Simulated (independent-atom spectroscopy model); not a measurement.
Calculated for a thin film: kinematic factor at the mean atomic weight, Rutherford cross section in the laboratory frame with L'Ecuyer screening, area = atoms × cross section. Energy loss, isotope splitting and nuclear resonances are left out, resolution is ideal, and atoms about as light as the ion give no peak. Conditions: 0.3 MeV ¹H ions, scattering angle 120°.

**Question.** Which composition gives this spectrum?

```
energy (keV)  relative intensity
       264.9                 4.4
       284.9                95.4
       293.6               100.0
```

In this model the signal per atom, relative to the largest, is 0.0442 for the peak at 264.9, 0.239 for the peak at 284.9, 1.00 for the peak at 293.6.

A. Ce₂MgNi₂
B. CeMg₂Ni₉
C. CeMgNi₄
D. Ce₂Mg₂Ni₃

**Answer.** C. Assignments: 264.9 Mg, 284.9 Ni, 293.6 Ce. Intensity over signal per atom gives Mg 4.4/0.0442 ≈ 100, Ni 95.4/0.239 ≈ 400, Ce 100.0/1.00 ≈ 100, in the ratio 1 : 4 : 1.
